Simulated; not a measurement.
A run. Input:

Input:
```yaml
crystal:
  lattice:
    - [4.2007896391, 0.0, 0.0]
    - [-2.1003948196, 3.6379905434, 0.0]
    - [0.0, 0.0, 9.5735635277]
  atoms:
    - { symbol: Hg, position: [0.7328053785, 0.0, 0.6666666667] }
    - { symbol: Hg, position: [0.0, 0.7328053785, 0.3333333333] }
    - { symbol: Hg, position: [0.2671946215, 0.2671946215, 0.0] }
    - { symbol: S, position: [0.4836570329, 0.0, 0.1666666667] }
    - { symbol: S, position: [0.0, 0.4836570329, 0.8333333333] }
    - { symbol: S, position: [0.5163429671, 0.5163429671, 0.5] }
kpoints:
  mp_grid: { grid: [8, 8, 3] }
hamiltonian:
  xc: r2scan
  dispersion: d4
  pseudopotentials: { kind: paw }
scf:
  occupations: { method: fixed }
checkpoint: { read: static.run }
output: { write_density: true, elf: true, volumetric_format: npy }
basis: { fft_grid_basis: typed }
```

Output (shortened):

```
Pseudopotential: Hg, paw, valence charge 20
Pseudopotential: S, paw, valence charge 6
Functional definition: r2SCAN
Crystal: 6 atoms, lattice volume = 146.307 Å³
Basis set: ecut = 500 eV, 3713 PW (Γ), exchange–correlation on 128×128×288 points (64 copies of the dense FFT grid, shifted against one another)
Bands: 47, of which v1, the nominal top of the filled ones, is band 39 counted from 1 (38 counted from 0)
Symmetry: 6 space group operations
Space group: P3221 (ITA 154), of the structure as read, at distance tolerance 5.3e-5 Å
k-points: 25 of 192 (time reversal used)
Stability of the state it starts from, as read at its close in the unpolarized treatment …
iter 1 solved again at ethr=1.97e-7 eV; its pass at ethr=3.10e-3 eV (dr2=1.54e-4 eV) is discarded
SCF iter   1: F=—  HF=-44203.096156 eV  |F-HF|=—  |Δ(HF+E_count)|=         —  Δρ=9.50e-7  dr2=8.29e-10  dr2_τ=1.41e-10  ethr=1.97e-7  ⟨swp⟩=3.0  Hψ=6689  notcnv=0  defer=150
preconditioner: auto → Resta (q_TF=auto, 2.457 Å⁻¹)
SCF iter   2: F=—  HF=-44203.096399 eV  |F-HF|=—  |Δ(HF+E_count)|=   2.43e-4  Δρ=5.28e-7  dr2=3.10e-10  dr2_τ=1.00e-10  ethr=1.06e-12  ⟨swp⟩=11.9  Hψ=5859  notcnv=0
SCF iter   3: F=-44203.096399 eV  HF=-44203.096399 eV  |F-HF|=1.46e-11  |Δ(HF+E_count)|=  8.00e-11  Δρ=3.28e-7  dr2=1.19e-10  dr2_τ=1.48e-11  ethr=1.00e-12  ⟨swp⟩=1.0  Hψ=2367  notcnv=0
SCF 1 converged in 3 iterations: F = -44203.096399 eV  dr2 = 1.19e-10
SCF converged after 3 iterations
Free energy (F): -44203.096399 eV
Harris-Foulkes:  -44203.096399 eV  (|F-HF|=1.46e-11)
Internal energy: -44203.096399 eV  (E = F + TS)
E sigma→0 (E₀):  -44203.096399 eV
Fermi energy:    8.073967 eV
--- Per-component energies (eV) ---
  E_band       = -1536.549697
  E_kinetic    = 2127.698367
  E_local      = -9963.331928  (includes V_loc(G=0)·N_el)
  E_nonlocal   = 308.277472
  E_hartree    = 4231.225894
  E_xc         = -897.645051
  E_vxc        = -1149.772874  (∫ρ·V_xc dr)
  E_paw        = -31742.181095  (= ΣΔE_a)
  E_vpaw       = -1395.159168  (= ΣTr[D̂ρ^β])
  E_aug_tail   = 0.001144  (compensation charges beyond the density's cutoff)
  E_vtau       = 73.284872  (kinetic-family band-sum trace: ∫τ·v_τ [+ j·A + Jᵃ·Aᵃ] dr)
  E_ewald      = -8265.609048
  E_disp       = -0.756071  (pairwise vdW)
  E_core_change = -0.776083  (= ΣΔE_core)
  E_smearing   =  0.000000  (= −TS)
  E_closure    = 0.000000  (closes the sum)
  Σ components = -44203.096399   (vs F -44203.096399, Δ=0.00e0)
  [band-id]    e_kinetic+e_local+e_nonlocal+2·e_hartree+e_vxc+e_vpaw+e_augmentation_tail+e_vtau = -1536.550326   (vs E_band -1536.549697, Δ=-6.29e-4)
--- Band table (eV; the first three rows and the last of 25) ---
  k-point 0: bands = ["-108.3791", "-108.3790", "-108.3790", "-56.3541", "-56.3541", "-56.3527", "-56.1660", "-56.1657", "-56.1657", "-56.1465", "-56.1465", "-56.1459", "-5.5869", "-4.6282", "-4.6282", "0.6907", "0.6907", "1.1460", "1.2071", "1.2071", …
  k-point 1: bands = ["-108.3791", "-108.3791", "-108.3790", "-56.3546", "-56.3535", "-56.3529", "-56.1660", "-56.1658", "-56.1656", "-56.1466", "-56.1462", "-56.1460", "-5.4619", "-5.1117", "-4.2295", "0.2063", "0.9858", "1.0750", "1.3177", "1.3786", …
  k-point 2: bands = ["-108.3791", "-108.3790", "-108.3790", "-56.3542", "-56.3542", "-56.3527", "-56.1661", "-56.1657", "-56.1657", "-56.1465", "-56.1465", "-56.1460", "-5.5182", "-4.6214", "-4.6005", "0.6595", "0.6791", "1.1746", "1.2407", "1.2992", …
  k-point 24: bands = ["-108.3791", "-108.3790", "-108.3790", "-56.3547", "-56.3536", "-56.3531", "-56.1662", "-56.1661", "-56.1659", "-56.1466", "-56.1464", "-56.1463", "-4.9334", "-4.7453", "-4.3361", "0.3447", "1.1200", "1.2788", "1.3918", "1.4453", …
```

Cost: very roughly 27 core-seconds on shared cores.

Space group P3_221. The cell was relaxed with r²SCAN+D4 under the symmetry of its start; of distortions, only those at the zone centre were tested. Scalar-relativistic: spin–orbit coupling is off unless named, which matters more the heavier the elements.

Potentials: the later of the program's two PAW sets.

The program is a plane-wave DFT code.
